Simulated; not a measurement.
Profile along the Zn–O line in ZnO (space group P4_2/mnm)

ZnO (space group P4_2/mnm)

Space group P4₂/mnm (No. 136); a = b = 5.440 Å, c = 3.204 Å, α = β = γ = 90.00°

```json
[
 {"atom": "Zn", "site": "4g", "symmetry": "m.2m", "x": "0.1822", "y": "0.1822", "z": "0.5000"},
 {"atom": "O", "site": "4f", "symmetry": "m.2m", "x": "0.3179", "y": "0.3179", "z": "0.0000"}
]
```

Fields along a shortest Zn–O line of a (010) plane (1.98 Å), from Zn to O, interpolated on the slice's grid (step about 0.2 Å). These are LDA (plane waves to 420 eV, PAW, scalar-relativistic) values and carry that method's errors. k mesh 6×6×10. These are valence fields of a PAW run, semicore shells included where kept as valence: close to a nucleus they are smooth pseudo fields. This structure of ZnO comes from the Materials Project and wasn't matched to a measured cell, so whether it has been observed is unchecked; the measured ambient cells at hand have space group No. 186. ZnO was relaxed with its symmetry unable to fall.

| distance from Zn (Å) | valence electron density (e/Å³) | electron localisation function |
|---|---|---|
| 0.00 | 46.19 | x |
| 0.20 | 30.00 | x |
| 0.40 | 9.10 | x |
| 0.59 | 2.07 | 0.06 |
| 0.79 | 0.78 | 0.14 |
| 0.99 | 0.59 | 0.25 |
| 1.19 | 0.93 | 0.65 |
| 1.39 | 2.06 | 0.83 |
| 1.58 | 4.55 | x |
| 1.78 | 6.88 | x |
| 1.98 | 7.60 | x |

x: too close to a nucleus for the ELF to mean much.

Density on the Zn–O line (1.98 Å) at its density minimum, 0.9 Å from Zn: 0.59 e/Å³. ELF at that point: 0.19.
